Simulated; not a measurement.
**Question.** MoP in space group P-6m2 (No. 187; Mo on 1a, P on 1d) is relaxed with DFT-PBEsol with PAW potentials. What lattice parameters of the conventional cell result?

**Answer.** a = 3.207 Å, c = 3.174 Å.

**Question.** Is it a metal or does it have a gap at this level?

**Answer.** No gap at this level.

The PBEsol relaxation kept the symmetry of its start; of distortions, only those at the zone centre were tested. The run is not spin-polarised. Spin–orbit coupling is left out wherever it is not named.

Potentials: the earlier of the program's two PAW sets. The files were generated under PBE; for other functionals the program regenerates the frozen cores, and for LDA and PBEsol the local potential too.
